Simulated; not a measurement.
Al5W (space group P6_322)

```xyz
12
Lattice="4.8400 0.0000 0.0000 -2.4200 4.1915 0.0000 0.0000 0.0000 8.7542" Properties=species:S:1:pos:R:3 pbc="T T T"
Al     0.0000     0.0000     6.5656
Al     0.0000     0.0000     2.1885
Al     0.0000     2.7944     6.5656
Al     2.4200     1.3972     2.1885
Al     0.8186     1.4178     0.0000
Al     4.0214     1.4178     4.3771
Al     3.2028     0.0000     0.0000
Al     1.6014     2.7737     4.3771
Al    -1.6014     2.7737     0.0000
Al     1.6371     0.0000     4.3771
W      0.0000     2.7944     2.1885
W      2.4200     1.3972     6.5656
```

A phonon eigenvector at Γ is frozen into this cell: atom i moves by Q times the vector below, so Q is the largest atomic displacement, in Å. The cell is held. It is one choice among 2 degenerate patterns.

```json
[
 {"atom": "Al1", "x": "0.000", "y": "-0.667", "z": "0.000"},
 {"atom": "Al2", "x": "0.000", "y": "0.667", "z": "0.000"},
 {"atom": "Al3", "x": "0.000", "y": "0.947", "z": "0.000"},
 {"atom": "Al4", "x": "0.000", "y": "-0.947", "z": "0.000"},
 {"atom": "Al5", "x": "-0.011", "y": "0.340", "z": "-0.941"},
 {"atom": "Al6", "x": "0.011", "y": "0.340", "z": "0.941"},
 {"atom": "Al7", "x": "0.577", "y": "0.000", "z": "0.000"},
 {"atom": "Al8", "x": "0.011", "y": "-0.340", "z": "-0.941"},
 {"atom": "Al9", "x": "-0.011", "y": "-0.340", "z": "0.941"},
 {"atom": "Al10", "x": "-0.577", "y": "0.000", "z": "0.000"},
 {"atom": "W11", "x": "0.000", "y": "0.061", "z": "0.000"},
 {"atom": "W12", "x": "0.000", "y": "-0.061", "z": "0.000"}
]
```

Level of theory: LDA (plane waves to 420 eV, PAW, scalar-relativistic). k mesh 9×9×5 (Γ-centred), Fermi-Dirac smearing 0.05 eV. With partly filled bands, energies and forces of such displacements shift with the k mesh and the smearing. Al5W is run without spin polarisation. Al5W was relaxed with its symmetry unable to fall. Spin-orbit coupling is left out, though W is heavy. This structure of Al5W comes from the Materials Project and wasn't matched to a measured cell, so whether it has been observed is unchecked.

At one point of the scan the forces (eV/Å) are:

```tsv
atom	Fx	Fy	Fz
Al1	0.000	0.508	0.000
Al2	0.000	-0.508	0.000
Al3	0.000	-0.781	0.000
Al4	0.000	0.781	0.000
Al5	-0.074	-0.286	0.795
Al6	0.074	-0.286	-0.795
Al7	-0.454	0.000	0.000
Al8	0.074	0.286	0.795
Al9	-0.074	0.286	-0.795
Al10	0.454	0.000	0.000
W11	0.000	-0.367	0.000
W12	0.000	0.367	0.000
```

### Question
Which point is it?
A) Q = 0.233 Å
B) Q = 0.280 Å
C) Q = 0.140 Å
D) Q = 0.047 Å

### Answer
C, Q = 0.140 Å

(For displaced atoms, the force is minus the slope of the energy, and its curvature is a force constant, which sets phonon frequencies.)
